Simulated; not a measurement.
Input:

Input:
```yaml
crystal:
  lattice:
    - [3.9112479444, 0.0, 0.0]
    - [-1.9556239722, 3.3872400803, 0.0]
    - [0.0, 0.0, 8.96048]
  atoms:
    - { symbol: Mg, position: [0.2802, 0.0, 0.3333333333] }
    - { symbol: Mg, position: [0.0, 0.2802, 0.6666666667] }
    - { symbol: Mg, position: [0.7198, 0.7198, 0.0] }
    - { symbol: S, position: [0.5111, 0.0, 0.8333333333] }
    - { symbol: S, position: [0.0, 0.5111, 0.1666666667] }
    - { symbol: S, position: [0.4889, 0.4889, 0.5] }
kpoints:
  mp_grid: { grid: [7, 7, 3] }
hamiltonian:
  xc: r2scan
  pseudopotentials: { paw: { folder: ./paw }, kind: paw }
scf:
  occupations: { method: gaussian, width: 0.05 }
relax:
  f_tol: 0.02
  max_steps: 150
  cell: {}
output: { eigenvalues: true }
```

Output (shortened):

```
Pseudopotential: Mg, paw, valence charge 10
Pseudopotential: S, paw, valence charge 6
Functional definition: r2SCAN
Crystal: 6 atoms, lattice volume = 118.711 Å³
Basis set: ecut = 500 eV, 2991 PW (Γ), exchange–correlation on 120×120×288 points (64 copies of the dense FFT grid, shifted against one another)
Bands: 30, of which v1, the nominal top of the filled ones, is band 24 counted from 1 (23 counted from 0)
Symmetry: 6 space group operations
Space group: P3121 (ITA 152), of the structure as read, at distance tolerance 4.9e-5 Å
k-points: 20 of 147 (time reversal used)
SCF 1 converged in 8 iterations: F = -8504.390319 eV  dr2 = 2.04e-9
relax step   1: F+E_penalty+E_count = -8504.39031930 eV  Δ(F+E_penalty+E_count) = +0.000e0 eV  max|allowed force component| = 2.294e0 eV/Å  Δτ_max = 0.0000 Å  P = +6.076 GPa  Ω = 118.711 Å³  (8 SCF iters, dr2 threshold 1.00e-7 eV, accepted)
Crystal: 6 atoms, lattice volume = 110.629 Å³
Basis set: ecut = 500 eV, 2829 PW (Γ), exchange–correlation on 120×120×288 points (64 copies of the dense FFT grid, shifted against one another)
SCF 2 converged in 6 iterations: F = -8505.616034 eV  dr2 = 1.95e-7
relax step   2: F+E_penalty+E_count = -8505.61603421 eV  Δ(F+E_penalty+E_count) = -1.226e0 eV  max|allowed force component| = 1.598e0 eV/Å  Δτ_max = 0.1914 Å  P = +3.696 GPa  Ω = 110.629 Å³  energy of the carried Pulay correction = +1.290e-3 eV  (6 SCF iters, …
Crystal: 6 atoms, lattice volume = 106.945 Å³
Basis set: ecut = 500 eV, 2745 PW (Γ), exchange–correlation on 120×120×288 points (64 copies of the dense FFT grid, shifted against one another)
SCF 3 converged in 6 iterations: F = -8506.283240 eV  dr2 = 1.44e-7
relax step   3: F+E_penalty+E_count = -8506.28323995 eV  Δ(F+E_penalty+E_count) = -6.672e-1 eV  max|allowed force component| = 9.756e-1 eV/Å  Δτ_max = 0.1948 Å  P = +1.995 GPa  Ω = 106.945 Å³  energy of the carried Pulay correction = +1.918e-3 eV  (6 SCF …
Crystal: 6 atoms, lattice volume = 105.208 Å³
Basis set: ecut = 500 eV, 2685 PW (Γ), exchange–correlation on 120×120×288 points (64 copies of the dense FFT grid, shifted against one another)
SCF 4 converged in 6 iterations: F = -8506.657124 eV  dr2 = 1.30e-7
relax step   4: F+E_penalty+E_count = -8506.65712394 eV  Δ(F+E_penalty+E_count) = -3.739e-1 eV  max|allowed force component| = 3.554e-1 eV/Å  Δτ_max = 0.2000 Å  P = +0.754 GPa  Ω = 105.208 Å³  energy of the carried Pulay correction = +2.224e-3 eV  (6 SCF …
Crystal: 6 atoms, lattice volume = 105.998 Å³
SCF 5 converged in 6 iterations: F = -8506.710843 eV  dr2 = 6.22e-8
relax step   5: F+E_penalty+E_count = -8506.71084324 eV  Δ(F+E_penalty+E_count) = -5.372e-2 eV  max|allowed force component| = 3.379e-3 eV/Å  Δτ_max = 0.1075 Å  P = -0.171 GPa  Ω = 105.998 Å³  energy of the carried Pulay correction = +2.084e-3 eV  (6 SCF …
Crystal: 6 atoms, lattice volume = 105.754 Å³
SCF 6 converged in 4 iterations: F = -8506.711023 eV  dr2 = 3.98e-8
relax step   6: F+E_penalty+E_count = -8506.71102317 eV  Δ(F+E_penalty+E_count) = -1.799e-4 eV  max|allowed force component| = 5.370e-4 eV/Å  Δτ_max = 0.0015 Å  P = +0.011 GPa  Ω = 105.754 Å³  energy of the carried Pulay correction = +2.127e-3 eV  (4 SCF …
Crystal: 6 atoms, lattice volume = 105.754 Å³
Basis set: ecut = 500 eV, 2685 PW (Γ), exchange–correlation on 108×108×288 points (64 copies of the dense FFT grid, shifted against one another)
SCF 7 converged in 5 iterations: F = -8506.708943 eV  dr2 = 1.62e-11
relax step   7: F+E_penalty+E_count = -8506.70894337 eV  Δ(F+E_penalty+E_count) = +2.080e-3 eV  max|allowed force component| = 5.657e-4 eV/Å  Δτ_max = 0.0000 Å  P = +0.013 GPa  Ω = 105.754 Å³  stress off target by 1.41e-2 GPa  SCF on the basis re-selected at …
SCF converged after 5 iterations
Stability not checked: this state was not tested for a lower state beside it, because too few of the mixer's solves of this state at the end of the SCF gave a …
Free energy (F): -8506.708943 eV
Harris-Foulkes:  -8506.708943 eV  (|F-HF|=9.09e-12)
Internal energy: -8506.708943 eV  (E = F + TS)
E sigma→0 (E₀):  -8506.708943 eV
Fermi energy:    7.943084 eV
--- Per-component energies (eV) ---
  E_band       = -1049.546975
  E_kinetic    = 534.239493
  E_local      = -5298.447198  (includes V_loc(G=0)·N_el)
  E_nonlocal   = 687.711927
  E_hartree    = 1800.283421
  E_xc         = -332.420028
  E_vxc        = -382.123270  (∫ρ·V_xc dr)
  E_paw        = -2767.406764  (= ΣΔE_a)
  E_vpaw       = -210.893823  (= ΣTr[D̂ρ^β])
  E_aug_tail   = -0.000061  (compensation charges beyond the density's cutoff)
  E_vtau       = 19.399129  (kinetic-family band-sum trace: ∫τ·v_τ [+ j·A + Jᵃ·Aᵃ] dr)
  E_ewald      = -3130.261809
  E_core_change = -0.407924  (= ΣΔE_core)
  E_smearing   =  0.000000  (= −TS)
  E_closure    =  0.000000  (closes the sum)
  Σ components = -8506.708943   (vs F -8506.708943, Δ=0.00e0)
--- Forces (eV/Å), atoms counted from 1 ---
  atom   1  Mg     0.00056567     0.00000000     0.00000000
  atom   2  Mg    -0.00028284     0.00048989     0.00000000
  atom   3  Mg    -0.00028284    -0.00048989     0.00000000
  atom   4  S      0.00020115     0.00000000     0.00000000
  atom   5  S     -0.00010058     0.00017421     0.00000000
  atom   6  S     -0.00010058    -0.00017421     0.00000000
  max |Σ_I F_I| component: 0.0 eV/Å
--- Stress (GPa, compression-positive) ---
        0.014077       0.000000       0.000000
        0.000000       0.014077       0.000000
        0.000000       0.000000       0.009419
  P = ⅓ Tr σ = 0.0125 GPa (0.125 kbar)
--- Band table (eV; the first three rows and the last of 20) ---
  k-point 0: bands = ["-71.4197", "-71.4195", "-71.4195", "-36.5217", "-36.5217", "-36.5174", "-36.5174", "-36.5174", "-36.5174", "-36.5168", "-36.5168", "-36.5168", "-7.0541", "-6.1282", "-6.1282", "2.2729", "2.2729", "5.6385", "5.6387", "5.6387", "5.6388", …
  k-point 1: bands = ["-71.4197", "-71.4196", "-71.4195", "-36.5232", "-36.5195", "-36.5176", "-36.5176", "-36.5176", "-36.5171", "-36.5171", "-36.5169", "-36.5169", "-6.9302", "-6.5872", "-5.7691", "1.3795", "3.7271", "5.2949", "5.5184", "5.5184", "5.8399", …
  k-point 2: bands = ["-71.4197", "-71.4195", "-71.4195", "-36.5216", "-36.5215", "-36.5184", "-36.5179", "-36.5179", "-36.5178", "-36.5174", "-36.5170", "-36.5169", "-6.8735", "-6.0022", "-5.9991", "2.3823", "2.3907", "4.6456", "5.0490", "5.0717", "5.2458", …
  k-point 19: bands = ["-71.4194", "-71.4194", "-71.4194", "-36.5221", "-36.5219", "-36.5211", "-36.5208", "-36.5196", "-36.5196", "-36.5190", "-36.5184", "-36.5182", "-5.5535", "-5.4728", "-5.3234", "2.0163", "2.1116", "2.6875", "2.8141", "3.6486", "3.6523", …
--- Relaxed structure (6 steps of the walk, 6 accepted, 1 SCFs on fresh bases) ---
  F+E_penalty+E_count = -8506.70894337 eV   max|allowed force component| = 5.657e-4 eV/Å   (the final SCF, on the basis selected at the relaxed cell)
  cell:  # Å, volume = 105.7540 Å³
    - [3.6804670001358955, -1.7081221195643466e-17, -2.7420010648187764e-17]
    - [-1.8402335000679477, 3.1873779199079904, 1.3710005324093885e-17]
    - [-6.281791911619148e-17, 0.0, 9.014884272579598]
  atoms:
    - { symbol: Mg, position: [0.3332872781066069, -4.841721468433957e-19, 0.3333333333333333] }
    - { symbol: Mg, position: [-1.6376961775977217e-17, 0.33328727810660685, 0.6666666666666666] }
    - { symbol: Mg, position: [0.666712721893393, 0.6667127218933933, -1.4853340407355427e-18] }
    - { symbol: S, position: [0.33333559829103077, -1.034904251071713e-17, 0.8333333333333334] }
    - { symbol: S, position: [5.835580469117075e-17, 0.3333355982910309, 0.16666666666666663] }
    - { symbol: S, position: [0.6666644017089691, 0.6666644017089692, 0.5] }
```

Cost: very roughly 90 core-seconds on shared cores.

The start is a hypothetical trigonal cell of MgS (P3121, cinnabar type). The r²SCAN relaxation raised its symmetry: it ended in rock salt (Fm-3m), here written in a hexagonal cell.

Potentials: the earlier of the program's two PAW sets. The files were generated under PBE; for other functionals the program regenerates the frozen cores, and for LDA and PBEsol the local potential too.

The program is a plane-wave DFT code.
